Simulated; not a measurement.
With DFT-PBE with PAW potentials, GaSe in the hexagonal phase (P6_3mc; Pearson symbol hP16) relaxes to a = 3.816 Å, c = 36.502 Å. Ga on 2b has 3 nearest neighbours from 2.50 Å (trigonal pyramidal); Ga on 2a has 3 nearest neighbours from 2.50 Å (trigonal pyramidal); Ga on 2b has 3 nearest neighbours from 2.50 Å (trigonal pyramidal); Ga on 2a has 3 nearest neighbours from 2.50 Å (trigonal pyramidal). Against the elements it lies at -0.59 eV/atom, with no fitted shifts.

The Kohn–Sham gap is 1.34 eV (smallest direct gap 1.37 eV). The valence maximum lies on the K–Γ line, 86 % of the way from K and the conduction minimum at Γ.

The workflow started from a Materials Project entry (that database holds measured and hypothetical structures alike); the Crystallography Open Database files this formula in space group No. 186, but the cells were not matched. It is not the phase usual at ambient conditions (space group No. 194). The cell was relaxed with PBE under the symmetry of its start; its stability against distortions is not shown here. The volume lies over 15 % above that of the usual cell of this phase: another minimum, or an error of the functional. A crystal of weakly bound layers computed without a dispersion correction: the cell and the soft elastic constants depend strongly on that. The references are the lowest solids computed at this level, not always the standard phases. Scalar-relativistic: spin–orbit coupling is off unless named, which matters more the heavier the elements.

Potentials: the earlier of the program's two PAW sets.
